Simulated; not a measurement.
Input:

Input:
```yaml
crystal:
  lattice:
    - [-1.8925, 1.8925, 4.757]
    - [1.8925, -1.8925, 4.757]
    - [1.8925, 1.8925, -4.757]
  atoms:
    - { symbol: Ti, position: [0.5, 0.5, 0.0] }
    - { symbol: Ti, position: [0.25, 0.75, 0.5] }
    - { symbol: O, position: [0.2919, 0.2919, 0.0] }
    - { symbol: O, position: [0.0419, 0.5419, 0.5] }
    - { symbol: O, position: [0.4581, 0.9581, 0.5] }
    - { symbol: O, position: [0.7081, 0.7081, 0.0] }
kpoints:
  mp_grid: { grid: [9, 9, 9] }
basis: { xc_grid: 2 }
hamiltonian:
  xc: pbe
  pseudopotentials: { kind: paw }
scf:
  occupations: { method: gaussian, width: 0.05 }
relax:
  f_tol: 0.02
  max_steps: 150
  cell: {}
output: { eigenvalues: true }
```

Output (shortened):

```
basis.fft_grid_basis auto: the FFT boxes are laid along the combinations [[1, 0, 1], [0, 1, 1], [0, 0, 1]] of the cell's own vectors, 3.785, 3.785 and 5.458 Å …
Pseudopotential: Ti, paw, valence charge 12
Pseudopotential: O, paw, valence charge 6
Functional definition: PBE
Crystal: 6 atoms, lattice volume = 68.150 Å³
Basis set: ecut = 420 eV, 1323 PW (Γ), FFT grids on a1+a3, a2+a3, a3, exchange–correlation on 54×54×80 points (8 copies of the dense FFT grid, shifted against one another)
Bands: 30, of which v1, the nominal top of the filled ones, is band 24 counted from 1 (23 counted from 0)
Symmetry: 16 space group operations
Space group: I41/amd (ITA 141), of the structure as read, at distance tolerance 4.1e-5 Å
k-points: 75 of 729
SCF 1 converged in 7 iterations: F = -7277.471397 eV  dr2 = 1.12e-9
relax step   1: F+E_penalty+E_count = -7277.47139675 eV  Δ(F+E_penalty+E_count) = +0.000e0 eV  max|allowed force component| = 1.034e-1 eV/Å  Δτ_max = 0.0000 Å  P = +5.089 GPa  Ω = 68.150 Å³  (7 SCF iters, dr2 threshold 1.00e-7 eV, accepted)
Crystal: 6 atoms, lattice volume = 69.324 Å³
Basis set: ecut = 420 eV, 1341 PW (Γ), FFT grids on a1+a3, a2+a3, a3, exchange–correlation on 54×54×80 points (8 copies of the dense FFT grid, shifted against one another)
SCF 2 converged in 6 iterations: F = -7277.490139 eV  dr2 = 1.61e-8
relax step   2: F+E_penalty+E_count = -7277.49013947 eV  Δ(F+E_penalty+E_count) = -1.874e-2 eV  max|allowed force component| = 3.376e-2 eV/Å  Δτ_max = 0.0058 Å  P = +1.449 GPa  Ω = 69.324 Å³  energy of the carried Pulay correction = -4.970e-3 eV  (6 SCF …
Crystal: 6 atoms, lattice volume = 69.852 Å³
Basis set: ecut = 420 eV, 1349 PW (Γ), FFT grids on a1+a3, a2+a3, a3, exchange–correlation on 54×54×80 points (8 copies of the dense FFT grid, shifted against one another)
SCF 3 converged in 6 iterations: F = -7277.490805 eV  dr2 = 3.72e-8
relax step   3: F+E_penalty+E_count = -7277.49080452 eV  Δ(F+E_penalty+E_count) = -6.650e-4 eV  max|allowed force component| = 6.531e-3 eV/Å  Δτ_max = 0.0044 Å  P = -0.027 GPa  Ω = 69.852 Å³  energy of the carried Pulay correction = -7.180e-3 eV  (6 SCF …
Crystal: 6 atoms, lattice volume = 69.877 Å³
Basis set: ecut = 420 eV, 1365 PW (Γ), FFT grids on a1+a3, a2+a3, a3, exchange–correlation on 54×54×80 points (8 copies of the dense FFT grid, shifted against one another)
SCF 4 converged in 5 iterations: F = -7277.490986 eV  dr2 = 2.36e-8
relax step   4: F+E_penalty+E_count = -7277.49098588 eV  Δ(F+E_penalty+E_count) = -1.814e-4 eV  max|allowed force component| = 3.012e-3 eV/Å  Δτ_max = 0.0026 Å  P = -0.004 GPa  Ω = 69.877 Å³  energy of the carried Pulay correction = -7.282e-3 eV  (5 SCF …
Crystal: 6 atoms, lattice volume = 69.877 Å³
SCF 5 converged in 6 iterations: F = -7277.499781 eV  dr2 = 5.93e-11
relax step   5: F+E_penalty+E_count = -7277.49978104 eV  Δ(F+E_penalty+E_count) = -8.795e-3 eV  max|allowed force component| = 2.742e-3 eV/Å  Δτ_max = 0.0000 Å  P = +0.222 GPa  Ω = 69.877 Å³  stress off target by 3.29e-1 GPa  SCF on the basis re-selected at …
Crystal: 6 atoms, lattice volume = 69.983 Å³
SCF 6 converged in 4 iterations: F = -7277.499477 eV  dr2 = 1.81e-7
relax step   6: F+E_penalty+E_count = -7277.49947696 eV  Δ(F+E_penalty+E_count) = +3.041e-4 eV  max|allowed force component| = 3.917e-4 eV/Å  Δτ_max = 0.0025 Å  P = +0.012 GPa  Ω = 69.983 Å³  energy of the carried Pulay correction = -4.559e-4 eV  (4 SCF …
Crystal: 6 atoms, lattice volume = 69.983 Å³
SCF 7 converged in 6 iterations: F = -7277.500013 eV  dr2 = 3.80e-11
relax step   7: F+E_penalty+E_count = -7277.50001305 eV  Δ(F+E_penalty+E_count) = -5.361e-4 eV  max|allowed force component| = 4.235e-4 eV/Å  Δτ_max = 0.0000 Å  P = +0.018 GPa  Ω = 69.983 Å³  stress off target by 4.85e-2 GPa  SCF on the basis re-selected at …
SCF converged after 6 iterations
Free energy (F): -7277.500013 eV
Harris-Foulkes:  -7277.500013 eV  (|F-HF|=1.00e-10)
Internal energy: -7277.500013 eV  (E = F + TS)
E sigma→0 (E₀):  -7277.500013 eV
Fermi energy:    8.038080 eV
--- Per-component energies (eV) ---
  E_band       = -471.238963
  E_kinetic    = 1244.868662
  E_local      = -3615.892376  (includes V_loc(G=0)·N_el)
  E_nonlocal   = 196.374963
  E_hartree    = 1400.979178
  E_xc         = -492.102243
  E_vxc        = -623.123987  (∫ρ·V_xc dr)
  E_paw        = -2721.735276  (= ΣΔE_a)
  E_vpaw       = -475.434933  (= ΣTr[D̂ρ^β])
  E_aug_tail   = 0.010154  (compensation charges beyond the density's cutoff)
  E_ewald      = -3290.003074
  E_smearing   =  0.000000  (= −TS)
  E_closure    =  0.000000  (closes the sum)
  Σ components = -7277.500013   (vs F -7277.500013, Δ=0.00e0)
--- Forces (eV/Å), atoms counted from 1 ---
  atom   1  Ti     0.00000000     0.00000000     0.00000000
  atom   2  Ti     0.00000000     0.00000000     0.00000000
  atom   3  O      0.00000000     0.00000000    -0.00042354
  atom   4  O      0.00000000     0.00000000    -0.00042354
  atom   5  O      0.00000000     0.00000000     0.00042354
  atom   6  O      0.00000000     0.00000000     0.00042354
  max |Σ_I F_I| component: 1.78e-17 eV/Å
--- Stress (GPa, compression-positive) ---
        0.003149       0.000000       0.000000
        0.000000       0.003149       0.000000
        0.000000       0.000000       0.048477
  P = ⅓ Tr σ = 0.0183 GPa (0.183 kbar)
--- Band table (eV; the first three rows and the last of 75) ---
  k-point 0: bands = ["-49.4279", "-49.3760", "-25.8683", "-25.6518", "-25.6518", "-25.5897", "-25.5897", "-25.5130", "-10.5810", "-9.5615", "-9.4876", "-9.1072", "3.0932", "3.1971", "3.1971", "3.6000", "4.9846", "4.9846", "5.0119", "6.1831", "6.1831", …
  k-point 1: bands = ["-49.4258", "-49.3771", "-25.8669", "-25.6719", "-25.6588", "-25.6012", "-25.5901", "-25.5097", "-10.4677", "-9.4946", "-9.4401", "-9.0780", "2.9588", "3.0643", "3.0784", "3.6194", "4.7513", "5.0842", "5.1385", "5.9248", "5.9364", …
  k-point 2: bands = ["-49.4202", "-49.3805", "-25.8631", "-25.7183", "-25.6758", "-25.6302", "-25.5881", "-25.5086", "-10.1614", "-9.3341", "-9.3125", "-9.0071", "2.5568", "2.7957", "3.0257", "3.7506", "4.3024", "4.7273", "4.9234", "5.2390", "5.2857", …
  k-point 74: bands = ["-49.4026", "-49.4010", "-25.7214", "-25.6997", "-25.6713", "-25.6560", "-25.5693", "-25.5686", "-10.0255", "-9.9593", "-9.3519", "-9.3149", "2.9884", "3.2825", "3.3962", "3.4216", "4.8244", "4.9642", "5.5295", "5.6696", "5.7096", …
--- Relaxed structure (5 steps of the walk, 5 accepted, 2 SCFs on fresh bases) ---
  F+E_penalty+E_count = -7277.50001305 eV   max|allowed force component| = 4.235e-4 eV/Å   (the final SCF, on the basis selected at the relaxed cell)
  cell:  # Å, volume = 69.9833 Å³
    - [-1.8996086535403842, 1.8996086535403842, 4.8484873273962155]
    - [1.8996086535403842, -1.8996086535403842, 4.8484873273962155]
    - [1.8996086535403842, 1.8996086535403842, -4.8484873273962155]
  atoms:
    - { symbol: Ti, position: [0.5, 0.5, 0.0] }
    - { symbol: Ti, position: [0.25, 0.75, 0.49999999999999994] }
    - { symbol: O, position: [0.29350355229732705, 0.29350355229732705, 0.0] }
    - { symbol: O, position: [0.04350355229732704, 0.5435035522973269, 0.49999999999999994] }
    - { symbol: O, position: [0.45649644770267295, 0.956496447702673, 0.49999999999999994] }
    - { symbol: O, position: [0.7064964477026728, 0.7064964477026728, 0.0] }
```

Cost: roughly 30 core-seconds on shared cores.

Space group I4_1/amd (anatase). Symmetry was held in the PBE relaxation. No spin polarisation was allowed.

Potentials: the later of the program's two PAW sets.

The program is a plane-wave DFT code.
